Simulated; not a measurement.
Input file for the program:

Input:
```yaml
crystal:
  lattice:
    - [0.0, 9.4626454736, 3.2150082061]
    - [9.4611717005, 0.0, 3.2150082061]
    - [9.4611717005, 9.4626454736, 0.0]
  atoms:
    - { symbol: Si, position: [0.0059261662, 0.0059261662, 0.9940738338] }
    - { symbol: Si, position: [0.2559261662, 0.2559261662, 0.2440738338] }
    - { symbol: Si, position: [0.5904446607, 0.6613724639, 0.5083217009] }
    - { symbol: Si, position: [0.6613724639, 0.5904446607, 0.2398611746] }
    - { symbol: Si, position: [0.0101388254, 0.7416782991, 0.5886275361] }
    - { symbol: Si, position: [0.7416782991, 0.0101388254, 0.6595553393] }
    - { symbol: Si, position: [0.5201891152, 0.2516722601, 0.6495147498] }
    - { symbol: Si, position: [0.2516722601, 0.5201891152, 0.5786238748] }
    - { symbol: Si, position: [0.6713761252, 0.6004852502, 0.9983277399] }
    - { symbol: Si, position: [0.6004852502, 0.6713761252, 0.7298108848] }
    - { symbol: O, position: [0.8310365375, 0.8930789177, 0.2316690171] }
    - { symbol: O, position: [0.8930789177, 0.8310365375, 0.0442155277] }
    - { symbol: O, position: [0.2057844723, 0.0183309829, 0.3569210823] }
    - { symbol: O, position: [0.0183309829, 0.2057844723, 0.4189634625] }
    - { symbol: O, position: [0.2435335948, 0.0560839943, 0.8811970863] }
    - { symbol: O, position: [0.0560839943, 0.2435335948, 0.8191853245] }
    - { symbol: O, position: [0.4308146755, 0.3688029137, 0.1939160057] }
    - { symbol: O, position: [0.3688029137, 0.4308146755, 0.0064664052] }
    - { symbol: O, position: [0.6308903257, 0.1308855517, 0.6846491439] }
    - { symbol: O, position: [0.1308855517, 0.6308903257, 0.5535749786] }
    - { symbol: O, position: [0.6964250214, 0.5653508561, 0.1191144483] }
    - { symbol: O, position: [0.5653508561, 0.6964250214, 0.6191096743] }
    - { symbol: O, position: [0.6156245291, 0.3772191627, 0.4309895271] }
    - { symbol: O, position: [0.3772191627, 0.6156245291, 0.5761667811] }
    - { symbol: O, position: [0.6738332189, 0.8190104729, 0.8727808373] }
    - { symbol: O, position: [0.8190104729, 0.6738332189, 0.6343754709] }
    - { symbol: O, position: [0.5879938504, 0.4428488698, 0.6037361641] }
    - { symbol: O, position: [0.4428488698, 0.5879938504, 0.3654211157] }
    - { symbol: O, position: [0.8845788843, 0.6462638359, 0.8071511302] }
    - { symbol: O, position: [0.6462638359, 0.8845788843, 0.6620061496] }
kpoints:
  mp_grid: { grid: [5, 5, 5] }
hamiltonian:
  xc: r2scan
  pseudopotentials: { kind: paw }
scf:
  occupations: { method: gaussian, width: 0.01 }
relax:
  f_tol: 0.002
  max_steps: 60
  cell: { stress_tol: 0.015 }
output: { eigenvalues: true }
```

Output (shortened):

```
basis.fft_grid_basis auto: the FFT boxes are laid along the combinations [[1, 1, -1], [0, 1, 0], [1, 0, 0]] of the cell's own vectors, 6.430, 9.992 and 9.994 Å …
Pseudopotential: Si, paw, valence charge 4
Pseudopotential: O, paw, valence charge 6
Functional definition: r2SCAN
Crystal: 30 atoms, lattice volume = 575.665 Å³
Basis set: ecut = 500 eV, 14591 PW (Γ), FFT grids on a1+a2−a3, a2, a1, exchange–correlation on 192×300×300 points (64 copies of the dense FFT grid, shifted against one another)
Bands: 110, of which v1, the nominal top of the filled ones, is band 80 counted from 1 (79 counted from 0)
Symmetry: 4 space group operations
Space group: Fdd2 (ITA 43), of the structure as read, at distance tolerance 8.3e-5 Å
k-points: 27 of 125 (time reversal used)
SCF 1 converged in 7 iterations: F = -17799.909314 eV  dr2 = 4.86e-8
relax step   1: F+E_penalty+E_count = -17799.90931352 eV  Δ(F+E_penalty+E_count) = +0.000e0 eV  max|allowed force component| = 8.628e-3 eV/Å  Δτ_max = 0.0000 Å  P = -0.031 GPa  Ω = 575.665 Å³  (7 SCF iters, dr2 threshold 1.00e-7 eV, accepted)
Crystal: 30 atoms, lattice volume = 575.586 Å³
SCF 2 converged in 5 iterations: F = -17799.909358 eV  dr2 = 6.53e-10
relax step   2: F+E_penalty+E_count = -17799.90935835 eV  Δ(F+E_penalty+E_count) = -4.483e-5 eV  max|allowed force component| = 5.255e-3 eV/Å  Δτ_max = 0.0002 Å  P = -0.015 GPa  Ω = 575.586 Å³  energy of the carried Pulay correction = +2.096e-5 eV  (5 SCF …
Crystal: 30 atoms, lattice volume = 575.510 Å³
SCF 3 converged in 7 iterations: F = -17799.909429 eV  dr2 = 2.62e-10
relax step   3: F+E_penalty+E_count = -17799.90942885 eV  Δ(F+E_penalty+E_count) = -7.050e-5 eV  max|allowed force component| = 1.034e-3 eV/Å  Δτ_max = 0.0031 Å  P = +0.002 GPa  Ω = 575.510 Å³  energy of the carried Pulay correction = +4.113e-5 eV  (7 SCF …
Crystal: 30 atoms, lattice volume = 575.428 Å³
SCF 4 converged in 9 iterations: F = -17799.909538 eV  dr2 = 6.11e-12
relax step   4: F+E_penalty+E_count = -17799.90953819 eV  Δ(F+E_penalty+E_count) = -1.093e-4 eV  max|allowed force component| = 9.012e-3 eV/Å  Δτ_max = 0.0092 Å  P = +0.019 GPa  Ω = 575.428 Å³  energy of the carried Pulay correction = +6.312e-5 eV  (9 SCF iters, accepted)
Crystal: 30 atoms, lattice volume = 575.380 Å³
SCF 5 converged in 8 iterations: F = -17799.909707 eV  dr2 = 2.98e-10
relax step   5: F+E_penalty+E_count = -17799.90970686 eV  Δ(F+E_penalty+E_count) = -1.687e-4 eV  max|allowed force component| = 1.699e-2 eV/Å  Δτ_max = 0.0182 Å  P = +0.019 GPa  Ω = 575.380 Å³  energy of the carried Pulay correction = +7.586e-5 eV  (8 SCF …
Crystal: 30 atoms, lattice volume = 575.167 Å³
Basis set: ecut = 500 eV, 14599 PW (Γ), FFT grids on a1+a2−a3, a2, a1, exchange–correlation on 192×300×300 points (64 copies of the dense FFT grid, shifted against one another)
SCF 6 converged in 8 iterations: F = -17799.903688 eV  dr2 = 8.18e-9
relax step   6: F+E_penalty+E_count = -17799.90368837 eV  Δ(F+E_penalty+E_count) = +6.018e-3 eV  max|allowed force component| = 1.267e-1 eV/Å  Δτ_max = 0.1139 Å  P = -0.564 GPa  Ω = 575.167 Å³  energy of the carried Pulay correction = +1.326e-4 eV  (8 SCF …
Crystal: 30 atoms, lattice volume = 576.116 Å³
Basis set: ecut = 500 eV, 14611 PW (Γ), FFT grids on a1+a2−a3, a2, a1, exchange–correlation on 192×300×300 points (64 copies of the dense FFT grid, shifted against one another)
SCF 7 converged in 11 iterations: F = -17799.909438 eV  dr2 = 9.05e-12
relax step   7: F+E_penalty+E_count = -17799.90943755 eV  Δ(F+E_penalty+E_count) = +2.693e-4 eV  max|allowed force component| = 5.457e-2 eV/Å  Δτ_max = 0.0118 Å  P = -0.047 GPa  Ω = 576.116 Å³  energy of the carried Pulay correction = -1.201e-4 eV  (11 SCF …
Crystal: 30 atoms, lattice volume = 575.655 Å³
SCF 8 converged in 9 iterations: F = -17799.909856 eV  dr2 = 2.27e-11
relax step   8: F+E_penalty+E_count = -17799.90985565 eV  Δ(F+E_penalty+E_count) = -1.488e-4 eV  max|allowed force component| = 2.086e-3 eV/Å  Δτ_max = 0.0057 Å  P = +0.003 GPa  Ω = 575.655 Å³  energy of the carried Pulay correction = +2.441e-6 eV  (9 SCF iters, accepted)
Crystal: 30 atoms, lattice volume = 575.696 Å³
SCF 9 converged in 9 iterations: F = -17799.910144 eV  dr2 = 6.93e-11
relax step   9: F+E_penalty+E_count = -17799.91014404 eV  Δ(F+E_penalty+E_count) = -2.884e-4 eV  max|allowed force component| = 1.379e-2 eV/Å  Δτ_max = 0.0179 Å  P = +0.019 GPa  Ω = 575.696 Å³  energy of the carried Pulay correction = -8.444e-6 eV  (9 SCF …
Crystal: 30 atoms, lattice volume = 575.746 Å³
SCF 10 converged in 8 iterations: F = -17799.910593 eV  dr2 = 3.31e-10
relax step  10: F+E_penalty+E_count = -17799.91059267 eV  Δ(F+E_penalty+E_count) = -4.486e-4 eV  max|allowed force component| = 1.510e-2 eV/Å  Δτ_max = 0.0196 Å  P = -0.002 GPa  Ω = 575.746 Å³  energy of the carried Pulay correction = -2.162e-5 eV  (8 SCF …
Crystal: 30 atoms, lattice volume = 575.702 Å³
SCF 11 converged in 8 iterations: F = -17799.911379 eV  dr2 = 8.16e-10
relax step  11: F+E_penalty+E_count = -17799.91137891 eV  Δ(F+E_penalty+E_count) = -7.862e-4 eV  max|allowed force component| = 1.910e-2 eV/Å  Δτ_max = 0.0272 Å  P = -0.052 GPa  Ω = 575.702 Å³  energy of the carried Pulay correction = -9.912e-6 eV  (8 SCF …
Crystal: 30 atoms, lattice volume = 575.463 Å³
SCF 12 converged in 8 iterations: F = -17799.912391 eV  dr2 = 1.25e-9
relax step  12: F+E_penalty+E_count = -17799.91239082 eV  Δ(F+E_penalty+E_count) = -1.012e-3 eV  max|allowed force component| = 2.425e-2 eV/Å  Δτ_max = 0.0325 Å  P = -0.131 GPa  Ω = 575.463 Å³  energy of the carried Pulay correction = +5.376e-5 eV  (8 SCF …
Crystal: 30 atoms, lattice volume = 573.404 Å³
Basis set: ecut = 500 eV, 14567 PW (Γ), FFT grids on a1+a2−a3, a2, a1, exchange–correlation on 192×300×300 points (64 copies of the dense FFT grid, shifted against one another)
SCF 13 converged in 8 iterations: F = -17799.877974 eV  dr2 = 1.21e-8
relax step  13: F+E_penalty+E_count = -17799.87797430 eV  Δ(F+E_penalty+E_count) = +3.442e-2 eV  max|allowed force component| = 1.973e-1 eV/Å  Δτ_max = 0.1570 Å  P = -1.309 GPa  Ω = 573.404 Å³  energy of the carried Pulay correction = +6.030e-4 eV  (8 SCF …
Crystal: 30 atoms, lattice volume = 574.882 Å³
SCF 14 converged in 11 iterations: F = -17799.914509 eV  dr2 = 5.86e-12
relax step  14: F+E_penalty+E_count = -17799.91450911 eV  Δ(F+E_penalty+E_count) = -2.118e-3 eV  max|allowed force component| = 6.217e-3 eV/Å  Δτ_max = 0.0373 Å  P = +0.017 GPa  Ω = 574.882 Å³  energy of the carried Pulay correction = +2.085e-4 eV  (11 SCF iters, accepted)
Crystal: 30 atoms, lattice volume = 574.452 Å³
Basis set: ecut = 500 eV, 14583 PW (Γ), FFT grids on a1+a2−a3, a2, a1, exchange–correlation on 192×300×300 points (64 copies of the dense FFT grid, shifted against one another)
SCF 15 converged in 9 iterations: F = -17799.915728 eV  dr2 = 1.79e-9
relax step  15: F+E_penalty+E_count = -17799.91572841 eV  Δ(F+E_penalty+E_count) = -1.219e-3 eV  max|allowed force component| = 5.358e-2 eV/Å  Δτ_max = 0.0967 Å  P = -0.242 GPa  Ω = 574.452 Å³  energy of the carried Pulay correction = +3.231e-4 eV  (9 SCF …
Crystal: 30 atoms, lattice volume = 575.840 Å³
Basis set: ecut = 500 eV, 14631 PW (Γ), FFT grids on a1+a2−a3, a2, a1, exchange–correlation on 192×300×300 points (64 copies of the dense FFT grid, shifted against one another)
SCF 16 converged in 6 iterations: F = -17799.917340 eV  dr2 = 6.92e-8
relax step  16: F+E_penalty+E_count = -17799.91733997 eV  Δ(F+E_penalty+E_count) = -1.612e-3 eV  max|allowed force component| = 1.360e-2 eV/Å  Δτ_max = 0.0249 Å  P = +0.029 GPa  Ω = 575.840 Å³  energy of the carried Pulay correction = -4.679e-5 eV  (6 SCF …
Crystal: 30 atoms, lattice volume = 577.792 Å³
Basis set: ecut = 500 eV, 14679 PW (Γ), FFT grids on a1+a2−a3, a2, a1, exchange–correlation on 192×300×300 points (64 copies of the dense FFT grid, shifted against one another)
SCF 17 converged in 8 iterations: F = -17799.916825 eV  dr2 = 2.53e-10
relax step  17: F+E_penalty+E_count = -17799.91682512 eV  Δ(F+E_penalty+E_count) = +5.149e-4 eV  max|allowed force component| = 4.174e-2 eV/Å  Δτ_max = 0.0194 Å  P = -0.048 GPa  Ω = 577.792 Å³  energy of the carried Pulay correction = -5.652e-4 eV  (8 SCF …
Crystal: 30 atoms, lattice volume = 577.854 Å³
SCF 18 converged in 6 iterations: F = -17799.917180 eV  dr2 = 2.88e-8
relax step  18: F+E_penalty+E_count = -17799.91717977 eV  Δ(F+E_penalty+E_count) = -3.547e-4 eV  max|allowed force component| = 8.700e-3 eV/Å  Δτ_max = 0.0157 Å  P = -0.026 GPa  Ω = 577.854 Å³  energy of the carried Pulay correction = -5.816e-4 eV  (6 SCF …
Crystal: 30 atoms, lattice volume = 578.231 Å³
SCF 19 converged in 7 iterations: F = -17799.917138 eV  dr2 = 2.33e-9
relax step  19: F+E_penalty+E_count = -17799.91713752 eV  Δ(F+E_penalty+E_count) = +4.226e-5 eV  max|allowed force component| = 4.239e-3 eV/Å  Δτ_max = 0.0071 Å  P = -0.003 GPa  Ω = 578.231 Å³  energy of the carried Pulay correction = -6.816e-4 eV  (7 SCF …
Crystal: 30 atoms, lattice volume = 578.769 Å³
SCF 20 converged in 8 iterations: F = -17799.917015 eV  dr2 = 3.52e-11
relax step  20: F+E_penalty+E_count = -17799.91701520 eV  Δ(F+E_penalty+E_count) = +1.223e-4 eV  max|allowed force component| = 1.325e-3 eV/Å  Δτ_max = 0.0080 Å  P = +0.001 GPa  Ω = 578.769 Å³  energy of the carried Pulay correction = -8.243e-4 eV  (8 SCF …
Crystal: 30 atoms, lattice volume = 578.769 Å³
SCF 21 converged in 8 iterations: F = -17799.917850 eV  dr2 = 7.73e-13
relax step  21: F+E_penalty+E_count = -17799.91784954 eV  Δ(F+E_penalty+E_count) = -8.343e-4 eV  max|allowed force component| = 1.320e-3 eV/Å  Δτ_max = 0.0000 Å  P = -0.001 GPa  Ω = 578.769 Å³  stress off target by 3.21e-3 GPa  SCF on the basis re-selected at …
SCF converged after 8 iterations
Free energy (F): -17799.917850 eV
Harris-Foulkes:  -17799.917850 eV  (|F-HF|=0.00e0)
Internal energy: -17799.917850 eV  (E = F + TS)
E sigma→0 (E₀):  -17799.917850 eV
Fermi energy:    1.802405 eV
--- Per-component energies (eV) ---
  E_band       = -1385.414039
  E_kinetic    = 4051.019637
  E_local      = -16561.300592  (includes V_loc(G=0)·N_el)
  E_nonlocal   = 1179.725396
  E_hartree    = 6610.745357
  E_xc         = -2000.432423
  E_vxc        = -2649.748919  (∫ρ·V_xc dr)
  E_paw        = -8418.460742  (= ΣΔE_a)
  E_vpaw       = -794.883130  (= ΣTr[D̂ρ^β])
  E_aug_tail   = 0.020988  (compensation charges beyond the density's cutoff)
  E_vtau       = 168.261835  (kinetic-family band-sum trace: ∫τ·v_τ [+ j·A + Jᵃ·Aᵃ] dr)
  E_ewald      = -2659.832323
  E_core_change = -1.403148  (= ΣΔE_core)
  E_smearing   =  0.000000  (= −TS)
  E_closure    = 0.000000  (closes the sum)
  Σ components = -17799.917850   (vs F -17799.917850, Δ=0.00e0)
--- Forces (eV/Å), atoms counted from 1 ---
  atom   1  Si     0.00000000     0.00000000     0.00003638
  atom   2  Si     0.00000000     0.00000000     0.00003638
  atom   3  Si     0.00126585    -0.00020482    -0.00012183
  atom   4  Si    -0.00126585     0.00020482    -0.00012183
  atom   5  Si    -0.00126585    -0.00020482    -0.00012183
  atom   6  Si     0.00126585     0.00020482    -0.00012183
  atom   7  Si     0.00091202     0.00132035     0.00059075
  atom   8  Si    -0.00091202    -0.00132035     0.00059075
  atom   9  Si    -0.00091202     0.00132035     0.00059075
  atom  10  Si     0.00091202    -0.00132035     0.00059075
  atom  11  O     -0.00085304    -0.00059253     0.00034012
  atom  12  O      0.00085304     0.00059253     0.00034012
  atom  13  O      0.00085304    -0.00059253     0.00034012
  atom  14  O     -0.00085304     0.00059253     0.00034012
  atom  15  O      0.00046522    -0.00094307    -0.00085678
  atom  16  O     -0.00046522     0.00094307    -0.00085678
  atom  17  O     -0.00046522    -0.00094307    -0.00085678
  atom  18  O      0.00046522     0.00094307    -0.00085678
  atom  19  O     -0.00000522    -0.00097306     0.00019623
  atom  20  O      0.00000522     0.00097306     0.00019623
  atom  21  O      0.00000522    -0.00097306     0.00019623
  atom  22  O     -0.00000522     0.00097306     0.00019623
  atom  23  O     -0.00087601    -0.00053217     0.00022628
  atom  24  O      0.00087601     0.00053217     0.00022628
  atom  25  O      0.00087601    -0.00053217     0.00022628
  atom  26  O     -0.00087601     0.00053217     0.00022628
  atom  27  O     -0.00044703    -0.00025270    -0.00038799
  atom  28  O      0.00044703     0.00025270    -0.00038799
  atom  29  O      0.00044703    -0.00025270    -0.00038799
  atom  30  O     -0.00044703     0.00025270    -0.00038799
  max |Σ_I F_I| component: 1.99e-5 eV/Å
--- Stress (GPa, compression-positive) ---
       -0.000861       0.000000       0.000000
        0.000000      -0.003205       0.000000
        0.000000       0.000000       0.000814
  P = ⅓ Tr σ = -0.0011 GPa (-0.011 kbar)
--- Band table (eV; the first three rows and the last of 27) ---
  k-point 0: bands = ["-21.9151", "-21.6266", "-21.2165", "-21.2164", "-20.8203", "-20.6906", "-20.6714", "-20.6712", "-20.5604", "-20.1996", "-19.9965", "-19.9156", "-19.9154", "-19.9092", "-19.7943", "-19.7941", "-19.7803", "-19.7801", "-19.7800", …
  k-point 1: bands = ["-21.8577", "-21.5938", "-21.2155", "-21.1774", "-21.0276", "-20.8694", "-20.6984", "-20.6682", "-20.4070", "-20.1063", "-19.9643", "-19.9150", "-19.9127", "-19.8855", "-19.7975", "-19.7965", "-19.7846", "-19.7837", "-19.7790", …
  k-point 2: bands = ["-21.7140", "-21.5191", "-21.2872", "-21.2140", "-21.1714", "-20.9830", "-20.8350", "-20.6631", "-20.2690", "-20.0362", "-19.9591", "-19.9142", "-19.8470", "-19.8428", "-19.8028", "-19.7989", "-19.7936", "-19.7891", "-19.7777", …
  k-point 26: bands = ["-21.8084", "-21.7820", "-21.2179", "-21.1869", "-20.8166", "-20.7213", "-20.6680", "-20.6112", "-20.4196", "-20.3813", "-19.9446", "-19.9359", "-19.9181", "-19.9164", "-19.7922", "-19.7909", "-19.7830", "-19.7817", "-19.7734", …
--- Relaxed structure (20 steps of the walk, 17 accepted, 1 SCFs on fresh bases) ---
  F+E_penalty+E_count = -17799.91784954 eV   max|allowed force component| = 1.320e-3 eV/Å   (the final SCF, on the basis selected at the relaxed cell)
  cell:  # Å, volume = 578.7695 Å³
    - [0.0, 9.496783874482967, 3.2083203711362818]
    - [9.497763328887505, 0.0, 3.2083203711362818]
    - [9.497763328887505, 9.496783874482967, 0.0]
  atoms:
    - { symbol: Si, position: [0.005920739687400231, 0.005920739687400231, 0.9940792603125997] }
    - { symbol: Si, position: [0.2559207396874002, 0.2559207396874002, 0.2440792603125998] }
    - { symbol: Si, position: [0.5965241722522482, 0.655339377764966, 0.5089100607447583] }
    - { symbol: Si, position: [0.6553393777649656, 0.5965241722522485, 0.23922638923802786] }
    - { symbol: Si, position: [0.010773610761972863, 0.7410899392552419, 0.5946606222350339] }
    - { symbol: Si, position: [0.7410899392552421, 0.010773610761972585, 0.6534758277477513] }
    - { symbol: Si, position: [0.5207519910503602, 0.25105238879183034, 0.6435443747298426] }
    - { symbol: Si, position: [0.25105238879183056, 0.52075199105036, 0.5846512454279673] }
    - { symbol: Si, position: [0.6653487545720328, 0.6064556252701575, 0.9989476112081698] }
    - { symbol: Si, position: [0.6064556252701573, 0.665348754572033, 0.7292480089496399] }
    - { symbol: O, position: [0.8519939853339014, 0.8713144448348293, 0.2362504512640602] }
    - { symbol: O, position: [0.8713144448348292, 0.8519939853339015, 0.04044111856720911] }
    - { symbol: O, position: [0.20955888143279106, 0.013749548735939629, 0.37868555516517094] }
    - { symbol: O, position: [0.01374954873593974, 0.20955888143279094, 0.3980060146660984] }
    - { symbol: O, position: [0.24809369488086888, 0.05228874074158854, 0.859496506965591] }
    - { symbol: O, position: [0.052288740741588374, 0.24809369488086905, 0.8401210574119521] }
    - { symbol: O, position: [0.4098789425880481, 0.39050349303440973, 0.1977112592584117] }
    - { symbol: O, position: [0.3905034930344097, 0.40987894258804813, 0.0019063051191305913] }
    - { symbol: O, position: [0.6309232303238508, 0.1308983667310123, 0.6792248127870872] }
    - { symbol: O, position: [0.13089836673101218, 0.6309232303238509, 0.5589535901580496] }
    - { symbol: O, position: [0.6910464098419504, 0.5707751872129128, 0.1191016332689877] }
    - { symbol: O, position: [0.5707751872129129, 0.6910464098419503, 0.6190767696761494] }
    - { symbol: O, position: [0.6438918300757241, 0.4051921663329327, 0.4050149270800101] }
    - { symbol: O, position: [0.40519216633293265, 0.6438918300757243, 0.5459010765113332] }
    - { symbol: O, position: [0.7040989234886674, 0.8449850729199904, 0.8448078336670668] }
    - { symbol: O, position: [0.8449850729199905, 0.7040989234886673, 0.6061081699242752] }
    - { symbol: O, position: [0.5578055573657554, 0.41680931373273006, 0.6321023296962265] }
    - { symbol: O, position: [0.41680931373273, 0.5578055573657555, 0.3932827992052879] }
    - { symbol: O, position: [0.8567172007947119, 0.6178976703037731, 0.8331906862672706] }
    - { symbol: O, position: [0.617897670303773, 0.856717200794712, 0.6921944426342449] }
```

Cost: around 80 core-minutes (rough) on shared cores.

Space group I-42d. The start of the workflow was typed in or built on a structure type; the Crystallography Open Database copy checked does not list it. It is not the phase usual at ambient conditions (space group No. 92, 152, 154). Symmetry was held in the r²SCAN relaxation; its stability against distortions is not shown here. Point labels and valley counts follow the cell and symmetry of the run, lower than the named group.

Potentials: the later of the program's two PAW sets.

The program is a plane-wave DFT code.
